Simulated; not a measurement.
**Collinear states of MnBe₄Al**

Level of theory: DFT r2SCAN, scalar-relativistic, plane waves, PAW.

```
Be Mn Al
1.0
     0.00000    3.03576    3.03576
     3.03576    0.00000    3.03576
     3.03576    3.03576    0.00000
Be Mn Al
4 1 1
Direct
  0.12328 0.12328 0.12328
  0.63016 0.12328 0.12328
  0.12328 0.12328 0.63016
  0.12328 0.63016 0.12328
  0.75000 0.75000 0.75000
  0.50000 0.50000 0.50000
```

| Property | Result |
| --- | --- |
| plane-wave cutoff | 500 eV |
| Γ-centred k-mesh | 10×10×10 |
| occupation rule | Gaussian smearing, 0.1 eV |
| list of starting moments (μB, in atom order) | 0 0 0 0 4 0 |
| check for lower electronic states after the SCF | off |

All runs keep this geometry, which isn't relaxed for the lowest state (largest force there 0.033 eV/Å, pressure -0.3 GPa; forces reach 0.24 eV/Å in another state) and needn't be a stable compound; relaxing each order can shift differences of a few meV. r2SCAN tends to overstate moments in metals, so a weak moment here may be absent in the real material. Site moments are spin moments in atom-centred spheres that scale with the neighbour distance. The states are those that the runs reached from these starts; a lower one can exist. No antiferromagnetic start is among these.

Q: Order the starts by the energy of the state that they reach, lowest first.
A. ferromagnetic
B. no spin

A: A (0.00 meV/atom), B (92.7 meV/atom).

```tsv
start	ends	energy above lowest (meV/atom)	site moments (μB)	gap on mesh (eV)	P (GPa)
no spin	non-magnetic	92.7	none over 0.05	metal	-4.5
ferromagnetic	ferromagnetic	0.00	Mn +2.18	metal	-0.3
```

Cost: 2 runs of about 1.1 core-minutes in all, on Arm Neoverse V2 (shared hosts).